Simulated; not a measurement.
SiRu:
```
SiRu
1.0
    4.70472     0.00000     0.00000
    0.00000     4.70472     0.00000
    0.00000     0.00000     4.70472
Ru Si
4 4
Direct
  0.12943   0.12943   0.12943
  0.62943   0.37057   0.87057
  0.87057   0.62943   0.37057
  0.37057   0.87057   0.62943
  0.83758   0.83758   0.83758
  0.33758   0.66242   0.16242
  0.16242   0.33758   0.66242
  0.66242   0.16242   0.33758
```

Relaxed with r²SCAN. Special points in fractions of this cell's reciprocal vectors: Γ (0.000, 0.000, 0.000); X (0.000, 0.500, 0.000); M (0.500, 0.500, 0.000); R (0.500, 0.500, 0.500); X1 (0.500, 0.000, 0.000).

Problem. List the band energies nearest the valence-band maximum at these points for the unnamed program at the r²SCAN level (PAW).

Solution. In eV from the valence-band maximum; about four levels below and three above (degenerate sets whole), none deeper than 8.9 eV; points with the same levels are listed once.

```csv
k,below,above
Γ,-0.56 -0.56 -0.56 -0.38 -0.38,1.16 1.16 1.16
X,-1.00 -1.00 -0.17 -0.17,0.37 0.37 2.49 2.49
M,-1.77 -1.77 -0.94 -0.94,1.13 1.13 1.69 1.69
R,-1.17 -1.17 -1.17 -1.17,0.81 0.81 0.81 0.81
```

Space group P2_13. The cell was relaxed with r²SCAN under the symmetry of its start. No spin polarisation was allowed. Scalar-relativistic: spin–orbit coupling is off unless named, which matters more the heavier the elements.

Potentials: the later of the program's two PAW sets.
